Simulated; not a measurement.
A scan (energy against volume; even scaling of the relaxed cell, symmetry kept) gave these values. Computed with PBEsol (plane waves to 420 eV, PAW, scalar-relativistic).

The bulk modulus at fixed cell shape B₀ (third-order Birch-Murnaghan fit) is 142 GPa, the pressure derivative B₀′ (fit) is 3.9 and the equilibrium volume of the fit comes out as 18.20 Å³/atom.

### Question
Of these crystals, all scanned alike, which one is it?
A. NbP (NbAs type, space group I4_1md)
B. SiO₂ (alpha-cristobalite type, space group P4_12_12)
C. Se (trigonal-Se type, space group P3_121)
D. Zr₃Si₂ (space group P4/mbm)

### Answer
D, Zr₃Si₂ (space group P4/mbm). The others have, for the bulk modulus at fixed cell shape: NbP 205 GPa, Se 34.3 GPa, SiO2 14.2 GPa

All were relaxed with their symmetry unable to fall. At this level the bands of NbP touch or barely overlap. NbP is run without spin polarisation. NbP was placed on the NbAs prototype, which is its known crystal structure. This structure of Zr3Si2 comes from the Materials Project and wasn't matched to a measured cell, so whether it has been observed is unchecked. Zr3Si2 is run without spin polarisation. With the shape held, the modulus is that of even scaling; a crystal free to change shape is softer.

(A scan under strain: stresses follow from slopes of the energy per volume, elastic moduli from its curvatures.)
